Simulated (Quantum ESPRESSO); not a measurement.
```
Cs2NaScF6
1.0
    0.00000     4.49645     4.49645
    4.49645     0.00000     4.49645
    4.49645     4.49645     0.00000
Cs Na Sc F
2 1 1 6
Cartesian
  6.74467   6.74467   6.74467
  2.24823   2.24823   2.24823
  4.49645   4.49645   4.49645
  0.00000   0.00000   0.00000
  2.05542   4.49645   4.49645
  6.93748   4.49645   4.49645
  4.49645   2.05542   4.49645
  4.49645   6.93748   4.49645
  4.49645   4.49645   2.05542
  4.49645   4.49645   6.93748
```
Geometry: a computed entry of the Materials Project; it was not checked against measured cells. It is Cs2NaScF6 in Fm-3m; whether this form has been observed was not checked. Stability against distortions was not tested. The run has no spin polarisation.

With PBE (a modified build of Quantum ESPRESSO; gradients by PAW reconstruction on its ground state; JTH PAW datasets, 30 Ha):

```tsv
quantity	PBE
Vzz F (a.u.)	0.336
```

Cores are frozen. Against all-electron runs on small test molecules, this scheme's |Vzz| missed by −6 to +4 % (−29 % in KF) on F.

**Question.** What does the LDA, on its own JTH datasets and the same geometry, give?

**Answer.** 
```tsv
quantity	LDA	LDA − PBE
Vzz F (a.u.)	0.325	-0.011
```

As single numbers, gradients under 0.02 a.u. lie near what cutoff and mesh leave (some 0.003 a.u. in our sweeps).
